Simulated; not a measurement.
An elastic tensor (GPa, Voigt order, standard axes) from DFT-LDA with PAW potentials:

```csv
,1,2,3,4,5,6
1,180,115,37.6,0.0,0.0,0.0
2,115,180,37.6,0.0,0.0,0.0
3,37.6,37.6,121,0.0,0.0,0.0
4,0.0,0.0,0.0,75.5,0.0,0.0
5,0.0,0.0,0.0,0.0,75.5,0.0
6,0.0,0.0,0.0,0.0,0.0,32.4
```

Question: Pick the material that matches.
(A) WO3, P6/mmm (W on 3f, O on 6l, O on 3g)
(B) YbSi2, P6/mmm (Yb on 1a, Si on 2d)
(C) YB2, P6/mmm (Y on 1a, B on 2d)
(D) HfB2, P6/mmm (Hf on 1a, B on 2d)

Answer: B, YbSi2, P6/mmm (Yb on 1a, Si on 2d)

The workflow started from a Materials Project entry (that database holds measured and hypothetical structures alike); the Crystallography Open Database files this formula in space group No. 191, but the cells were not matched. Whether it is the stable phase at ambient conditions was not checked. The LDA relaxation kept the symmetry of its start; of distortions, only those at the zone centre were tested. The run is not spin-polarised. The 4f shell is in the valence. No Hubbard U is applied. As this level gives no gap, shear constants depend on the k-mesh and smearing (Fermi–Dirac, 0.1 eV here). Scalar-relativistic: spin–orbit coupling is off unless named, which matters more the heavier the elements.

Potentials: the later of the program's two PAW sets.
